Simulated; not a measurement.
BeRh:
```
CELL_PARAMETERS angstrom
      2.75267     0.00000     0.00000
      0.00000     2.75267     0.00000
      0.00000     0.00000     2.75267
ATOMIC_POSITIONS crystal
  Be 0.50000 0.50000 0.50000
  Rh 0.00000 0.00000 0.00000
```

Relaxed with PBEsol. Special points in fractions of this cell's reciprocal vectors: Γ (0.000, 0.000, 0.000); X (0.000, 0.500, 0.000); M (0.500, 0.500, 0.000); R (0.500, 0.500, 0.500).

### Question
List the band energies nearest the Fermi level at these points for PBEsol (plane waves, PAW).

### Answer
In eV from the Fermi level; about four levels below and three above (degenerate sets whole), none deeper than 8.9 eV; … stands for higher levels left out; points with the same levels are listed once.

| k | below | above |
|---|---|---|
| Γ | -4.31 -4.31 0.00 0.00 0.00 | … |
| X | -3.68 -3.46 -2.11 -2.11 | 0.20 2.52 … |
| M | -1.37 -1.37 -0.63 -0.63 | 1.31 … |
| R | -5.33 -5.33 -5.33 | 1.41 1.41 6.13 |

Space group Pm-3m (CsCl type). A made-up cell: these elements were put on the sites of a structure type; the Crystallography Open Database copy checked does not list it. Its standing as an ambient phase is unchecked. Symmetry was held in the PBEsol relaxation; of distortions, only those at the zone centre were tested. The run is not spin-polarised. Spin–orbit coupling is left out wherever it is not named.

Potentials: the earlier of the program's two PAW sets. The files were generated under PBE; for other functionals the program regenerates the frozen cores, and for LDA and PBEsol the local potential too.
